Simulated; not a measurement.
**Kick test of a cell of Al2C**

The structure comes from a generated guess, relaxed at this level; another structure or a mixture of phases may lie lower.

The calculation used DFT PBE, scalar-relativistic, plane waves, PAW. Cutoff 420 eV; k points 14×14×14 on the computed 6-atom cell (Γ-centred); Gaussian smearing, width 0.10 eV; no spin polarisation.

The cell below (6 atoms, space group I4_1/amd (No. 141)) is relaxed within its symmetry.

```
Al C
1.0
    -3.53566    3.53566    1.52556
     3.53566   -3.53566    1.52556
     3.53566    3.53566   -1.52556
Al C
4 2
Cartesian
  3.5357 1.7678 0.3814
  1.7678 3.5357 -0.3814
  0.0000 1.7678 1.9069
  1.7678 0.0000 1.1442
  0.0000 3.5357 0.7628
  0.0000 0.0000 0.0000
```

For the test a repeat of it with 12 atoms (edges 5.23, 5.23, 6.10 Å) was strained at random (σ = 1.5 % a component), the atoms were moved at random (σ = 0.10 Å), and all was relaxed again on a coarse 4×4×4 mesh (in the run’s order of axes) with 0.20 eV smearing, with no symmetry imposed.

Task: What happens?

Result: It doesn't return. The energy falls by 487 meV/atom on that mesh, the volume changes by 0.7 %, and the end has space group Pm (No. 6) at a loose tolerance. Relaxed again on an 8×12×8 mesh with 0.10 eV smearing, the new structure lies 482 meV/atom below the first (mesh in the axes of the run's cell; the cell below is made exact in the group named). Space group Pm (No. 6), monoclinic, a = 4.953 Å, b = 3.061 Å, c = 5.212 Å, β = 103.5°. Around Al on its first site lie 2 C at 2.12 Å and 3 Al at 2.58–2.70 Å; Al on its second site is surrounded by 3 C at 2.03–2.15 Å and 3 Al at 2.60–2.70 Å; Al on its third site has 3 C at 2.04–2.06 Å and 1 Al at 2.58 Å; around C on its first site lie 6 Al at 2.04–2.15 Å; 2 more sites not described.

Space group Pm (No. 6). a = 4.953 Å, b = 3.061 Å, c = 5.212 Å, α = 90.00°, β = 103.50°, γ = 90.00°
| atom | site | symmetry | x | y | z |
| --- | --- | --- | --- | --- | --- |
| Al | 1a | m | 0.7022 | 0.0000 | 0.4008 |
| Al | 1b | m | 0.2900 | 0.5000 | 0.1149 |
| Al | 1a | m | 0.2288 | 0.0000 | 0.6130 |
| Al | 1b | m | 0.7594 | 0.5000 | 0.9079 |
| C | 1b | m | 0.4692 | 0.5000 | 0.5316 |
| C | 1a | m | 0.0505 | 0.0000 | 0.9318 |

Wall-clock times, where recorded: PBE single point (12 atoms), 8 s; PBE cell relaxation (3 runs, 6 to 12 atoms), 83 s to 5.7 min each. They ran on one thread of Intel Xeon at 2.7 GHz. Launch command: `dft run input.yaml --threads 1 --pin off --max-ram 2560MiB --backend cpu --events-out ev --progress --plain --runs-dir out`. The times give a sense of scale, and aren't a controlled comparison. The hosts were shared, so the times are rough. The program was a development build.
